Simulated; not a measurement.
```
CELL_PARAMETERS angstrom
      7.02321     0.00000     0.00000
      0.00000     7.02321     0.00000
      0.00000     0.00000     4.06158
ATOMIC_POSITIONS crystal
  Ga 0.32395 0.67605 0.00000
  Ga 0.67605 0.32395 0.00000
  Ga 0.82395 0.82395 0.50000
  Ga 0.17605 0.17605 0.50000
  As 0.31820 0.31820 0.00000
  As 0.68180 0.68180 0.00000
  As 0.18180 0.81820 0.50000
  As 0.81820 0.18180 0.50000
```

**Question.** Write the same structure as an XYZ file.

**Answer.** 
```xyz
8
Lattice="7.0232 0.0000 0.0000 0.0000 7.0232 0.0000 0.0000 0.0000 4.0616" Properties=species:S:1:pos:R:3 pbc="T T T"
Ga     2.2751     4.7481     0.0000
Ga     4.7481     2.2751     0.0000
Ga     5.7868     5.7868     2.0308
Ga     1.2365     1.2365     2.0308
As     2.2348     2.2348     0.0000
As     4.7884     4.7884     0.0000
As     1.2768     5.7464     2.0308
As     5.7464     1.2768     2.0308
```

The structure was relaxed: PBE, not spin-polarised, no dispersion term. The cell is a decorated prototype, which may or may not be a known phase. (spglib and pymatgen; tolerance 0.01 Å.)
